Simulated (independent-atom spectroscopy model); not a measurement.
Model calculation of the angle-resolved photoelectron peak ratio of a uniform film on a substrate, with effective attenuation lengths from TPP-2M inelastic mean free paths (nominal band gaps) corrected for elastic scattering by the single-scattering albedo, Dirac-Hartree-Slater cross sections, magic-angle geometry in the dipole approximation. Angles are from the surface normal. Film GaN (5.57 g/cm³) on InP (4.81 g/cm³), photon energy 1486.7 eV, peaks Ga 2p3/2 (film) and In 3d5/2 (substrate).

Attenuation lengths: 0.742 nm for the film peak in the film, 1.69 nm for the substrate peak in the film and 1.98 nm in the substrate.

Question: The model is R = R∞·[1 − exp(−d/(L_f cos θ))]/exp(−d/(L_s cos θ)), with L_f and L_s the lengths of the film and substrate peaks in the film, and R∞ = 1.229 the ratio of the two bulk signals. How thick is the film?

```
emission angle (°)  film/substrate ratio
                 0                  20.9
                10                  21.8
                20                  25.0
                30                  32.4
                40                  49.6
                45                  67.6
                50                   101
                55                   172
```

Answer: d = 4.8 nm. At normal emission 1 − exp(−d/L_f) = 0.998 and exp(−d/L_s) = 0.0588, which gives R ≈ 20.9.
